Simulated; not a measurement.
# Is this Te2Pd3 stable against decomposition?

Computed with an electronic-structure code, DFT PBE, scalar-relativistic, plane waves, PAW. All cells share a 420 eV cutoff and Γ-centred k meshes spaced at most about 0.3 Å⁻¹ (about 0.25 or finer for metals, 2π included). No spin polarisation.

Formation energies are uncorrected and refer to the elements' standard structures at the same level.

Temperature and zero-point effects are left out. These runs have no spin–orbit coupling, which can matter for Te. The reference form of Te is held partly by dispersion forces, which this level lacks.

The competitors are the elements and 7 reference phases of this chemical system (from databases or known types: Te2Pd, Te2Pd3, Te3Pd13, Te4Pd9, Te7Pd20, TePd, TePd3), relaxed at the same level; other known phases may be missing.

The candidate was reached from: random cell.

```
CELL_PARAMETERS angstrom
-2.64161 2.64161 4.22978
2.64161 -2.64161 4.22978
2.64161 2.64161 -4.22978
ATOMIC_POSITIONS crystal
Te 0.80806 0.80806 0.00000
Te 0.19194 0.19194 0.00000
Pd 0.75000 0.25000 0.50000
Pd 0.25000 0.75000 0.50000
Pd 0.50000 0.50000 0.00000
```

The lowest competing mixture at this composition:

| phase | space group | source | share of atoms | ΔE_f (eV/atom) |
| --- | --- | --- | --- | --- |
| TePd | P6_3/mmc (No. 194) | Materials Project | 0.4800 | -0.350 |
| Te4Pd9 | P2_1/c (No. 14) | Materials Project | 0.5200 | -0.308 |

Question: What are the hull's energy here, the candidate's formation energy and its margin?

Answer: The hull lies at -0.328 eV/atom, the weighted sum of the last column. The candidate has 0.017 eV/atom, which is 0.35 eV/atom above it (0.34 eV/atom from unrounded values). The candidate matches no cell in the subsets of the Crystallography Open Database and the Materials Project at hand. A phase this far over the hull is unlikely to be made.
